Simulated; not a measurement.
PbI2 (CdI2 type): scan of one atom of the cell

Relaxed PbI2 (CdI2 type):

```
PbI2
1.0
    9.11802     0.00000     0.00000
   -2.27951     3.94822     0.00000
    0.00000     0.00000     6.97266
Pb I
2 4
Direct
  0.00000   0.00000   0.00000
  0.50000   0.00000   0.00000
  0.16667   0.66667   0.27094
  0.66667   0.66667   0.27094
  0.33333   0.33333   0.72906
  0.83333   0.33333   0.72906
```

In this cell atom 6 (I, nearest neighbour Pb at 3.240 Å; its periodic images, 4.6 Å or more away, move with it) is moved by s along Cartesian [111], unit vector (0.577, 0.577, 0.577); all other atoms and the cell stay fixed.

Computed with PBE-D3(BJ) (plane waves to 420 eV, PAW, scalar-relativistic). k mesh 7×7×4 (Γ-centred), Fermi-Dirac smearing 0.05 eV. Energies are smeared free energies. Compression counts positive. F∥ is the force on the atom along that direction. F⊥ is the part of the force across the line. PbI2 was relaxed with its symmetry unable to fall. Spin-orbit coupling is left out, though I and Pb are heavy. The zero of ΔE is the undisplaced structure.

| s (Å) | ΔE (meV/cell) | F∥ (eV/Å) | |F⊥| (eV/Å) | P (GPa) |
|---|---|---|---|---|
| -0.320 | 110.6 | 0.641 | 0.142 | -0.34 |
| -0.256 | 72.9 | 0.535 | 0.120 | -0.30 |
| -0.192 | 42.3 | 0.420 | 0.095 | -0.25 |
| -0.128 | 19.4 | 0.293 | 0.067 | -0.19 |
| -0.064 | 5.0 | 0.154 | 0.036 | -0.10 |
| 0.000 | 0.0 | 0.001 | 0.001 | 0.00 |
| 0.064 | 5.3 | -0.169 | 0.040 | 0.12 |
| 0.128 | 21.9 | -0.355 | 0.088 | 0.26 |
| 0.192 | 51.1 | -0.560 | 0.145 | 0.42 |
| 0.256 | 94.0 | -0.785 | 0.213 | 0.60 |
| 0.320 | 152.0 | -1.031 | 0.296 | 0.81 |

Read from the data:

The energy at s = 0.320 Å is 152.0 meV/cell. The force along the line at s = -0.320 Å comes out as 0.641 eV/Å and the force constant k = d²E/ds² at s = 0 (finite differences) is 2.52 eV/Å². Symmetry of the curve: not even: the positive side lies higher at ±0.320 Å. Shape of the curve: a single well with its minimum at or next to zero displacement. Harmonic estimate at the end of the scan: ½ks² = 128.8 meV/cell against the computed 152.0 meV/cell, so the well is stiffer than harmonic there.

(A displaced cell: forces are minus the slopes of the energy, force constants its curvatures, and phonons follow from these.)
